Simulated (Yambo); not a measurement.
Yambo run on PbS (space group R3m, No. 160). The wavefunctions are PBE (stringent potentials; pw.x of Quantum ESPRESSO, ONCV potentials, scalar-relativistic) ones on a 4×4×4 mesh (14 occupied bands); a = b = c = 4.1722 Å, α = β = γ = 59.97°.

Yambo input:

```
rim_cut
HF_and_locXC
RandQpts= 1000000
RandGvec= 1 Ry
EXXRLvcs= 88 Ry
VXCRLvcs= 352 Ry
% QPkrange
 1 | 1 | 14 | 15 |
 3 | 3 | 14 | 15 |
 7 | 7 | 14 | 15 |
 12 | 12 | 14 | 15 |
%
```

k points by index: 1 = Γ, 3 = L, 7 = F, 12 = B.

Resulting energies as the program prints them:

```
#    K-point    Band    Eo [eV]    Ehf [eV]    Vxc [eV]    Vnlxc [eV]
#
    1    14    -2.263428    -5.237043    -12.67876    -15.65237
    1    15    5.216106    10.18801    -12.03699    -7.065089
    3    14    0.000000    -1.155565    -13.93419    -15.08976
    3    15    0.323702    3.578571    -10.11559    -6.860722
    7    14    -3.555858    -6.968151    -11.83814    -15.25044
    7    15    3.757572    7.731650    -8.852446    -4.878367
    12    14    -1.073561    -3.164721    -13.54444    -15.63560
    12    15    2.174553    5.993907    -11.21070    -7.391348
```
Exchange alone, without screening.

Spin-orbit coupling is not included.

Geometry relaxed with PBEsol.

This is not the ordinary phase of the substance; no match was found in the copy of COD used, and its stability was not checked.
